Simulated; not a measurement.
Nb₂CH₂N₂:
```xyz
7
Lattice="3.1688 0.0000 0.0000 -1.5844 2.7443 0.0000 0.0000 0.0000 40.0000" Properties=species:S:1:pos:R:3 pbc="T T F"
Nb     1.5844     0.9148    18.7653
C      0.0000     0.0000    20.0000
Nb     0.0000     1.8295    21.2347
N      1.5844     0.9148    22.4186
N      0.0000     1.8295    17.5814
H      1.5844     0.9148    23.4405
H      0.0000     1.8295    16.5595
```
Free-standing layer in the xy plane with vacuum along z and no interaction between images.

Relaxed with PBE.

All from DFT-PBE with PAW potentials, unless another level is named. Give the electronic character.

metallic.

Give the gap with spin–orbit coupling.

none.

Predict the work function.

2.70 eV.

Space group P-3m1. The layer was typed in or built on a layer type; whether it exists free-standing was not checked. The cell was relaxed with PBE under the symmetry of its start; its stability against distortions is not shown here. The run is not spin-polarised. Spin–orbit coupling is left out wherever it is not named.

Potentials: the later of the program's two PAW sets.
